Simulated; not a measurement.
A scan (energy against volume; even scaling of the relaxed cell, symmetry kept) gave these values. These are r2SCAN (plane waves to 500 eV, PAW, scalar-relativistic) values and carry that method's errors.

- Bulk modulus B₀ (third-order Birch-Murnaghan fit) = 140 GPa
- Pressure derivative B₀′ (fit) = 4.6
- Equilibrium volume of the fit = 15.62 Å³/atom

Question: Of these crystals, all scanned alike, which one is it?
A. hypothetical TaGe₂ (fluorite)
B. SnTe (rock salt)
C. Cs₂AgBiBr₆ (double-perovskite type, space group Fm-3m)
D. InN (zinc blende)

Answer: D, InN (zinc blende). The others have, for the bulk modulus: SnTe 44.1 GPa, TaGe2 108 GPa, Cs2AgBiBr6 24.4 GPa

All were relaxed with their symmetry unable to fall. At this level the bands of InN touch or barely overlap; measurements give the solid a gap. Spin-orbit coupling is left out. TaGe2 is run without spin polarisation. TaGe2 was placed on the fluorite prototype; in this space group it isn't among the measured cells at hand, so it is a hypothetical phase, unless it forms under other conditions.

(A scan under strain: stresses follow from slopes of the energy per volume, elastic moduli from its curvatures.)
